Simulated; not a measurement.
Values for one crystal, relaxed and computed with plane-wave PAW PBEsol; other levels are named.

| Quantity | Value |
|---|---|
| Volume per atom | 10.85 Å³ |
| Electronic character | metallic (no gap) |
| Formation energy from the elements (no fitted shifts) | 0.30 eV/atom |
| Density of states at the Fermi level | 1.0 states/eV per atom (mean over ±0.08 eV) |

Pick the material that matches.
A) CaGaN, P4/nmm (Ga on 2c, Ca on 2c, N on 2c)
B) NiI2, R-3m (Ni on 3a, I on 6c)
C) VN, rock salt
D) RuPtN2, R-3m (Ru on 3b, Pt on 3a, N on 6c)

D, RuPtN2, R-3m (Ru on 3b, Pt on 3a, N on 6c)

The start of the workflow was typed in or built on a structure type; neither database checked (COD, Materials Project) lists it. Whether it is the stable phase at ambient conditions was not checked. The cell was relaxed with PBEsol under the symmetry of its start; its stability against distortions is not shown here. The workflow began spin-polarised and lost its moments. Its formation energy is positive at this level, so the cell may be metastable or incomplete. The references are the lowest solids computed at this level, not always the standard phases (solids in place of the gases). Scalar-relativistic: spin–orbit coupling is off unless named, which matters more the heavier the elements.

Potentials: the later of the program's two PAW sets.
